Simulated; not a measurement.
BaCd2Sb2:
Space group P-3m1 (No. 164); a = 4.863 Å, b = 4.863 Å, c = 8.139 Å, α = 90.00°, β = 90.00°, γ = 120.00°

```tsv
atom	site	symmetry	x	y	z
Ba	1a	-3m.	0.0000	0.0000	0.0000
Cd	2d	3m.	0.3333	0.6667	0.3671
Sb	2d	3m.	0.6667	0.3333	0.2624
```

Relaxed with the unnamed program at the PBE level (PAW). Indices refer to the conventional cell of P-3m1, a = b = 4.8626 Å, c = 8.1393 Å, α = β = 90.00°, γ = 120.00°.

Problem. Simulate the powder diffraction pattern (Co Kα, λ = 1.79026 Å; lines above 1 %) up to 2θ = 90°.

Solution. Simulated powder pattern, Co Kα, λ = 1.79026 Å (kinematic, ideal powder, no thermal factors, no anomalous dispersion; the 30 strongest lines at most, above 1 %, up to 2θ = 90°):

| 2θ (°) | d (Å) | I/Imax (%) | hkl |
|---|---|---|---|
| 12.63 | 8.139 | 3.0 | (0001) |
| 24.55 | 4.211 | 13 | (1 0 -1 0) |
| 25.41 | 4.070 | 6.3 | (0002) |
| 27.69 | 3.740 | 91 | (1 0 -1 1)+(0 1 -1 1) |
| 35.62 | 2.926 | 90 | (1 0 -1 2)+(0 1 -1 2) |
| 38.53 | 2.713 | 17 | (0003) |
| 43.21 | 2.431 | 100 | (1 1 -2 0) |
| 46.22 | 2.281 | 47 | (0 1 -1 3)+(1 0 -1 3) |
| 50.32 | 2.106 | 1.9 | (2 0 -2 0) |
| 50.79 | 2.087 | 5.8 | (1 1 -2 2) |
| 52.10 | 2.038 | 16 | (0 2 -2 1)+(2 0 -2 1) |
| 52.20 | 2.035 | 1.0 | (0004) |
| 57.20 | 1.870 | 23 | (0 2 -2 2)+(2 0 -2 2) |
| 58.49 | 1.832 | 3.9 | (1 0 -1 4)+(0 1 -1 4) |
| 59.26 | 1.811 | 30 | (1 1 -2 3) |
| 65.11 | 1.663 | 17 | (2 0 -2 3)+(0 2 -2 3) |
| 68.44 | 1.592 | 1.5 | (2 1 -3 0) |
| 69.93 | 1.562 | 14 | (2 1 -3 1)+(1 2 -3 1) |
| 70.01 | 1.560 | 2.7 | (1 1 -2 4) |
| 72.25 | 1.518 | 18 | (1 0 -1 5)+(0 1 -1 5) |
| 74.30 | 1.482 | 22 | (2 1 -3 2)+(1 2 -3 2) |
| 75.43 | 1.463 | 1.9 | (0 2 -2 4)+(2 0 -2 4) |
| 79.24 | 1.404 | 17 | (3 0 -3 0) |
| 81.39 | 1.373 | 19 | (1 2 -3 3)+(2 1 -3 3) |
| 82.87 | 1.353 | 2.1 | (1 1 -2 5) |
| 84.84 | 1.327 | 1.4 | (3 0 -3 2)+(0 3 -3 2) |
| 87.78 | 1.291 | 9.4 | (0 1 -1 6)+(1 0 -1 6) |
| 88.06 | 1.288 | 11 | (0 2 -2 5)+(2 0 -2 5) |

The first step of the workflow began from a Materials Project structure, measured or hypothetical; the Crystallography Open Database copy checked does not list it. Its standing as an ambient phase is unchecked. The PBE relaxation kept the symmetry of its start; its stability against distortions is not shown here. Scalar-relativistic: spin–orbit coupling is off unless named, which matters more the heavier the elements.

Potentials: the later of the program's two PAW sets.
